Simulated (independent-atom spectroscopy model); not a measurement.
**YCu₆ClO₈: ion backscattering**

Material: YCu₆ClO₈, density 5.245 g/cm³ (from a DFT-relaxed cell). Simulated ion backscattering from a thin film (Rutherford cross sections with L'Ecuyer screening, mean atomic weights, no energy loss or resonances); ideal resolution, and atoms about as light as the ion give no peak.

Input settings:

```yaml
task: "rbs"
elements: ["Y", "Cu", "Cl", "O"]
counts: [1, 6, 1, 8]
density: 5.245   # g/cm^3
ion: "He"
ion_energy: 2.0   # MeV
scattering_angle: 120   # deg
```

Conditions: 2 MeV ⁴He ions, scattering angle 120°.

```
energy (keV)  assignment  relative intensity  kinematic factor  cross section (b/sr)
         927           O                 9.5            0.4635                 0.137
        1423          Cl                 5.7            0.7115                 0.655
        1655          Cu               100.0            0.8276                  1.92
        1747           Y                30.1            0.8736                  3.47
```

**Question.** How do the shares of the listed intensity compare with the atomic fractions?

**Answer.** Cu: 68.8 % of the intensity, 37.5 % of the atoms; Y: 20.7 % of the intensity, 6.2 % of the atoms; O: 6.5 % of the intensity, 50.0 % of the atoms; Cl: 3.9 % of the intensity, 6.2 % of the atoms. The Rutherford cross section grows roughly as Z².
